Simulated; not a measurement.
**Data sheet: SiNi (DFT)**

SiNi:
```cif
data_Ni4Si4
_chemical_formula_sum 'Si4 Ni4'
_space_group_name_H-M_alt 'Fm-3m'
_space_group_IT_number 225
_space_group_name_Hall '-F 4 2 3'
_cell_length_a 4.70402
_cell_length_b 4.70402
_cell_length_c 4.70402
_cell_angle_alpha 90.000
_cell_angle_beta 90.000
_cell_angle_gamma 90.000
loop_
_atom_site_label
_atom_site_type_symbol
_atom_site_symmetry_multiplicity
_atom_site_Wyckoff_symbol
_atom_site_fract_x
_atom_site_fract_y
_atom_site_fract_z
_atom_site_occupancy
Si1 Si 4 a 0.00000 0.00000 0.00000 1
Ni1 Ni 4 b 0.50000 0.50000 0.50000 1
```
(The calculation used a cell of 2 atoms; values per cell refer to that cell.)

Space group Fm-3m (No. 225), rock salt; conventional cell a = 4.704 Å, b = 4.704 Å, c = 4.704 Å, α = 90.00°, β = 90.00°, γ = 90.00°.

Method: the unnamed program at the r²SCAN level (PAW). Geometry: relaxed at this level of theory. Other levels are named where they apply.

**Cell and energy**

Volume per atom: 13.01 Å³
Density: 5.54 g/cm³
Formation energy from the elements (no fitted shifts): 12 kJ/mol-atom

**Electronic structure**

* **Electronic character**: metallic (no gap)
* **Density of states at the Fermi level**: 0.58 states/eV per atom (mean over ±0.08 eV)

**Magnetism**

Magnetic order: non-magnetic (starting moments vanished)

**Mechanics**

* **Bulk modulus (Birch–Murnaghan fit)**: 150 GPa
* **Pressure derivative B′**: 4.5
* **Elastic constants (relaxed ions, GPa)**: C11 = 235, C12 = 107, C44 = -40.9
* **Mechanical stability**: unstable (C has a negative eigenvalue)

A made-up cell: these elements were put on the sites of a structure type; neither database checked (COD, Materials Project) lists it. It is not the phase usual at ambient conditions (space group No. 62). The r²SCAN relaxation kept the symmetry of its start. The workflow began spin-polarised and lost its moments. The cell computed holds one magnetic atom, so no antiferromagnetic order was within reach. As this level gives no gap, shear constants depend on the k-mesh and smearing (Fermi–Dirac, 0.1 eV here). The references are the lowest solids computed at this level, not always the standard phases.

Potentials: the later of the program's two PAW sets.
